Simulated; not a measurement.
Input:

Input:
```yaml
crystal:
  lattice:
    - [2.9994926233, 0.0, 0.0]
    - [-1.4997463117, 2.5976368103, 0.0]
    - [0.0, 0.0, 18.7574088691]
  atoms:
    - { symbol: Mo, position: [0.6666666667, 0.3333333333, 0.366645974] }
    - { symbol: Mo, position: [0.3333333333, 0.6666666667, 0.633354026] }
    - { symbol: Mo, position: [0.3333333333, 0.6666666667, 0.866645974] }
    - { symbol: Mo, position: [0.6666666667, 0.3333333333, 0.133354026] }
    - { symbol: Ti, position: [0.0, 0.0, 0.5] }
    - { symbol: Ti, position: [0.0, 0.0, 0.0] }
    - { symbol: Al, position: [0.0, 0.0, 0.75] }
    - { symbol: Al, position: [0.0, 0.0, 0.25] }
    - { symbol: C, position: [0.3333333333, 0.6666666667, 0.4315511512] }
    - { symbol: C, position: [0.6666666667, 0.3333333333, 0.5684488488] }
    - { symbol: C, position: [0.6666666667, 0.3333333333, 0.9315511512] }
    - { symbol: C, position: [0.3333333333, 0.6666666667, 0.0684488488] }
kpoints:
  mp_grid: { grid: [16, 16, 3] }
  band_path:
    path:
      - [[0.0, 0.0, 0.0], [0.5, 0.0, 0.0], [0.3333333333, 0.3333333333, 0.0], [0.0, 0.0, 0.0], [0.0, 0.0, 0.5], [0.5, 0.0, 0.5], [0.3333333333, 0.3333333333, 0.5], [0.0, 0.0, 0.5]]  # Γ-M-K-Γ-A-L-H-A
      - [[0.5, 0.0, 0.5], [0.5, 0.0, 0.0]]  # L-M
      - [[0.3333333333, 0.3333333333, 0.5], [0.3333333333, 0.3333333333, 0.0]]  # H-K
    npoints: 12
basis: { xc_grid: 2 }
hamiltonian:
  xc: pbe
  pseudopotentials: { paw: { folder: ./paw }, kind: paw }
scf:
  n_extra_bands: 24
  convergence: { dr2_threshold: 0.0000000001 }
  occupations: { method: gaussian, width: 0.05 }
checkpoint: { write: metal.run }
output:
  forces: true
  stress: true
  eigenvalues: true
  cutoff_correction: 700 eV
  dos:
    e_range: [-15.0, 12.0]
    de: 0.05
    nscf_kmesh: { grid: [24, 24, 4] }
    projected: { site_lists: { cell: [Al, C, Mo, Ti] } }
```

Output (shortened):

```
Pseudopotential: Mo, paw, valence charge 14
Pseudopotential: Ti, paw, valence charge 12
Pseudopotential: Al, paw, valence charge 3
Pseudopotential: C, paw, valence charge 4
Functional definition: PBE
Crystal: 12 atoms, lattice volume = 146.150 Å³
Basis set: ecut = 420 eV, 2751 PW (Γ), exchange–correlation on 48×48×256 points (8 copies of the dense FFT grid, shifted against one another)
Bands: 75, of which v1, the nominal top of the filled ones, is band 51 counted from 1 (50 counted from 0)
Symmetry: 24 space group operations
Space group: P63/mmc (ITA 194), of the structure as read, at distance tolerance 5.3e-5 Å
k-points: 60 of 768
SCF iter   1: F=—  HF=-26928.786324 eV  |F-HF|=—  |Δ(HF+E_count)|=         —  Δρ=2.05e-1  dr2=2.25e2  ethr=3.10e-3  ⟨swp⟩=5.3  Hψ=15356  notcnv=0  defer=256
preconditioner: auto → Kerker (q_TF=auto, 2.570 Å⁻¹)
SCF iter   2: F=—  HF=-26915.521336 eV  |F-HF|=—  |Δ(HF+E_count)|=    1.33e1  Δρ=1.23e-1  dr2=9.24e1  ethr=3.10e-3  ⟨swp⟩=2.1  Hψ=7868  notcnv=0  defer=979
SCF iter   3: F=—  HF=-26908.381941 eV  |F-HF|=—  |Δ(HF+E_count)|=    7.14e0  Δρ=2.58e-2  dr2=3.66e0  ethr=3.10e-3  ⟨swp⟩=3.2  Hψ=10059  notcnv=0  defer=962
SCF iter   4: F=—  HF=-26908.025149 eV  |F-HF|=—  |Δ(HF+E_count)|=   3.57e-1  Δρ=6.82e-3  dr2=5.45e-1  ethr=3.10e-3  ⟨swp⟩=2.0  Hψ=5610  notcnv=0  defer=1022
SCF iter   5: F=—  HF=-26907.983279 eV  |F-HF|=—  |Δ(HF+E_count)|=   4.19e-2  Δρ=2.30e-3  dr2=6.03e-2  ethr=5.34e-4  ⟨swp⟩=2.2  Hψ=3985  notcnv=0  defer=1022
SCF iter   6: F=—  HF=-26907.977667 eV  |F-HF|=—  |Δ(HF+E_count)|=   5.61e-3  Δρ=5.99e-4  dr2=1.27e-3  ethr=5.91e-5  ⟨swp⟩=2.0  Hψ=4092  notcnv=0  defer=1022
SCF iter   7: F=—  HF=-26907.977484 eV  |F-HF|=—  |Δ(HF+E_count)|=   1.84e-4  Δρ=1.36e-4  dr2=5.87e-5  ethr=1.25e-6  ⟨swp⟩=1.9  Hψ=4777  notcnv=0  defer=1022
SCF iter   8: F=—  HF=-26907.977602 eV  |F-HF|=—  |Δ(HF+E_count)|=   1.18e-4  Δρ=4.78e-5  dr2=3.69e-6  ethr=5.75e-8  ⟨swp⟩=2.0  Hψ=4838  notcnv=0  defer=1022
SCF iter  12: F=-26907.977827 eV  HF=-26907.977827 eV  |F-HF|=3.64e-12  |Δ(HF+E_count)|=  1.46e-11  Δρ=6.15e-8  dr2=5.59e-12  ethr=1.00e-12  ⟨swp⟩=10.5  Hψ=22106  notcnv=0
SCF 1 converged in 12 iterations: F = -26907.977827 eV  dr2 = 5.59e-12
NSCF: frozen V_eff on 111 k-points
NSCF: frozen V_eff on 183 k-points
SCF converged after 12 iterations
Free energy (F): -26907.977827 eV
Harris-Foulkes:  -26907.977827 eV  (|F-HF|=3.64e-12)
Internal energy: -26907.968662 eV  (E = F + TS)
E sigma→0 (E₀):  -26907.973245 eV
Entropy (-TS):   -0.009164 eV (-0.764 meV/atom)
Estimated correction to a cutoff of 700 eV: -0.019663 eV
Fermi energy:    16.137258 eV
--- Per-component energies (eV) ---
  E_band       = -576.859364
  E_kinetic    = 2642.953251
  E_local      = -8386.173282  (includes V_loc(G=0)·N_el)
  E_nonlocal   = 825.900465
  E_hartree    = 3413.593276
  E_xc         = -1205.982260
  E_vxc        = -1467.454499  (∫ρ·V_xc dr)
  E_paw        = -16267.441935  (= ΣΔE_a)
  E_vpaw       = -1019.272001  (= ΣTr[D̂ρ^β])
  E_aug_tail   = 0.000112  (compensation charges beyond the density's cutoff)
  E_ewald      = -7930.818289
  E_smearing   = -0.009164  (= −TS)
  E_closure    = 0.000000  (closes the sum)
  Σ components = -26907.977827   (vs F -26907.977827, Δ=0.00e0)
  [band-id]    e_kinetic+e_local+e_nonlocal+2·e_hartree+e_vxc+e_vpaw+e_augmentation_tail = -576.859402   (vs E_band -576.859364, Δ=-3.80e-5)
--- Forces (eV/Å), atoms counted from 1 ---
  atom   1  Mo     0.00000000     0.00000000    -0.00022570
  atom   2  Mo     0.00000000     0.00000000     0.00022570
  atom   3  Mo     0.00000000     0.00000000    -0.00022570
  atom   4  Mo     0.00000000     0.00000000     0.00022570
  atom   5  Ti     0.00000000     0.00000000     0.00000000
  atom   6  Ti     0.00000000     0.00000000     0.00000000
  atom   7  Al     0.00000000     0.00000000     0.00000000
  atom   8  Al     0.00000000     0.00000000     0.00000000
  atom   9  C      0.00000000     0.00000000     0.00063714
  atom  10  C      0.00000000     0.00000000    -0.00063714
  atom  11  C      0.00000000     0.00000000     0.00063714
  atom  12  C      0.00000000     0.00000000    -0.00063714
  max |Σ_I F_I| component: 3.93e-17 eV/Å
--- Stress (GPa, compression-positive) ---
       -0.000075       0.000000       0.000000
        0.000000      -0.000075       0.000000
        0.000000       0.000000       0.003566
  P = ⅓ Tr σ = 0.0011 GPa (0.011 kbar)
--- Band table (eV; the first three rows and the last of 60) ---
  k-point 0: bands = ["-45.1171", "-45.1169", "-45.1169", "-45.1168", "-40.9375", "-40.9375", "-19.2805", "-19.2753", "-19.2544", "-19.2491", "-18.9228", "-18.9228", "-18.9227", "-18.9227", "-18.9227", "-18.9227", "-18.9226", "-18.9226", "-17.2948", …
  k-point 1: bands = ["-45.1170", "-45.1170", "-45.1169", "-45.1168", "-40.9375", "-40.9375", "-19.2794", "-19.2769", "-19.2529", "-19.2503", "-18.9228", "-18.9228", "-18.9228", "-18.9228", "-18.9226", "-18.9226", "-18.9226", "-18.9226", "-17.2948", …
  k-point 2: bands = ["-45.1141", "-45.1140", "-45.1139", "-45.1138", "-40.9351", "-40.9351", "-19.2757", "-19.2706", "-19.2506", "-19.2454", "-18.9480", "-18.9478", "-18.9478", "-18.9477", "-18.9286", "-18.9285", "-18.9284", "-18.9283", "-17.2920", …
  k-point 59: bands = ["-45.0289", "-45.0289", "-45.0288", "-45.0288", "-40.8670", "-40.8670", "-19.4124", "-19.4123", "-19.4098", "-19.4097", "-19.3262", "-19.3260", "-19.3217", "-19.3215", "-19.1310", "-19.1304", "-19.1277", "-19.1272", "-17.3319", …
```

Cost: about 5 core-minutes (a rough figure) on shared cores.

Space group P6_3/mmc. The start of the workflow was typed in or built on a structure type; neither database checked (COD, Materials Project) lists it. Its standing as an ambient phase is unchecked. The cell was relaxed with PBE under the symmetry of its start; its stability against distortions is not shown here. No spin polarisation was allowed. Spin–orbit coupling is left out wherever it is not named.

Potentials: the earlier of the program's two PAW sets.

The program is a plane-wave DFT code.
